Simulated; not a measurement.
Starting cell, Mg2Sn (antifluorite type, space group Fm-3m):

```
Mg2Sn
1.0
    0.00000     6.81611     6.81611
    3.40806     0.00000     3.40806
    3.40806     3.40806     0.00000
Sn Mg
2 4
Direct
  0.00000   0.00000   0.00000
  0.50000   0.00000   0.00000
  0.12500   0.25000   0.25000
  0.62500   0.25000   0.25000
  0.37500   0.75000   0.75000
  0.87500   0.75000   0.75000
```

The atoms are displaced by Q × the pattern below (from a DFPT mode at L = (0.5, 0.0, 0.0), largest move 1; Q in Å), at fixed cell. (q is in reciprocal vectors of the primitive cell; the cell shown is doubled to hold the pattern.)

```
atom       x       y       z
----  ------  ------  ------
Mg3    0.577  -0.577  -0.577
Mg4   -0.577   0.577   0.577
Mg5    0.577  -0.577  -0.577
Mg6   -0.577   0.577   0.577
```

Atoms not listed stay in place.

All values below come from PBE (plane waves to 420 eV, PAW, scalar-relativistic). k mesh 6×12×12 (Γ-centred), Fermi-Dirac smearing 0.05 eV. The energy includes the smearing's −TS. With partly filled bands, energies and forces of such displacements shift with the k mesh and the smearing. At this level the bands of Mg2Sn touch or barely overlap; measurements give the solid a gap. Mg2Sn was relaxed with its symmetry unable to fall. ΔE is measured from the undisplaced structure. The last digit holds for this mesh only.

```csv
Q (Å),ΔE (meV/cell)
-0.2800,765.0
-0.2333,541.3
-0.1867,withheld
-0.1400,202.2
-0.0933,91.2
-0.0467,23.0
0.0000,0.0
0.0467,23.0
0.0933,91.2
0.1400,202.2
0.1867,withheld
0.2333,541.3
0.2800,765.0
```

Task: Fit an even polynomial form (powers 2, 4, 6) to the given rows and predict ΔE at Q = -0.1867.

Result: Least squares on the 11 given rows: ΔE = (10590)·Q² + (-14530)·Q⁴ + (50670)·Q⁶, in meV/cell with Q in Å; root-mean-square residual 0.20 meV/cell. At -0.1867 the fit gives 353.6 meV/cell; the calculation gives 353.3 meV/cell, so the interpolation is off by 0.3 (+0.1 %). The quadratic term alone would give 369.1 meV/cell.

(A displaced cell: forces are minus the slopes of the energy, force constants its curvatures, and phonons follow from these.)
